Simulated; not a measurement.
BaTiO₃:
```xyz
5
Lattice="2.8632 1.6531 2.3563 -2.8632 1.6531 2.3563 0.0000 -3.3061 2.3563" Properties=species:S:1:pos:R:3 pbc="T T T"
Ba     0.0000     0.0000     7.0382
Ti     0.0000     0.0000     3.4032
O      0.0000     1.6179     2.4676
O     -1.4011    -0.8089     2.4676
O      1.4011    -0.8089     2.4676
```

Relaxed with PBE. Special points in fractions of this cell's reciprocal vectors: Γ (0.000, 0.000, 0.000); T (0.500, 0.500, 0.500); H2 (0.505, 0.495, 0.500); H0 (0.500, -0.495, 0.495); L (0.500, 0.000, 0.000); S0 (0.497, -0.497, 0.000); S2 (0.503, 0.000, 0.497); F (0.500, 0.000, 0.500).

List the band energies nearest the valence-band maximum at these points for PBE in a plane-wave PAW code.

In eV from the valence-band maximum; about four levels below and three above (degenerate sets whole), none deeper than 8.9 eV; points with the same levels are listed once.

```
k                     below           above
--  -----------------------  --------------
Γ   -1.00 -0.65 -0.50 -0.50  2.63 2.63 2.82
T    -2.26 -0.03 -0.03 0.00  4.21 4.43 4.43
L   -1.60 -1.49 -1.01 -0.84  2.77 3.77 3.92
S0  -1.55 -0.88 -0.81 -0.06  3.87 3.88 4.18
```

Space group R3m. This is a known low-temperature phase of the composition, computed here at zero pressure and temperature. The cell was relaxed with PBE under the symmetry of its start; its stability against distortions is not shown here. No spin polarisation was allowed. Spin–orbit coupling is left out wherever it is not named.

Potentials: the later of the program's two PAW sets.
